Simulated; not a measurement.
CeO2 (fluorite, Fm-3m) at seven volumes, plane-wave PAW r²SCAN, scaled uniformly. One row is withheld.

| V (Å³/atom) | P (GPa) |
|---|---|
| 12.191 | ? |
| 12.592 | 13.57 |
| 12.994 | 6.24 |
| 13.396 | 0.00 |
| 13.798 | -5.31 |
| 14.200 | -9.82 |
| 14.602 | -13.65 |

Fit the shown pressures and predict the withheld one.

P = (3/2)B₀(x^(7/2) − x^(5/2))[1 + (3/4)(B′ − 4)(x − 1)] with x = (V₀/V)^(2/3). Least squares on the six rows gives V₀ = 13.396 Å³/atom, B₀ = 191 GPa, B′ = 4.40. At V = 12.191, x = 1.0649 and P = 22.16 GPa. The run itself gave 22.19 GPa.

The cell was relaxed with r²SCAN under the symmetry of its start; phonons on a q-mesh show no instability. The workflow began spin-polarised and lost its moments. The volume moved by -22 % from the start of the relaxation. The 4f shell is in the valence. No Hubbard U is applied. Scalar-relativistic: spin–orbit coupling is off unless named, which matters more the heavier the elements.

Potentials: the later of the program's two PAW sets.
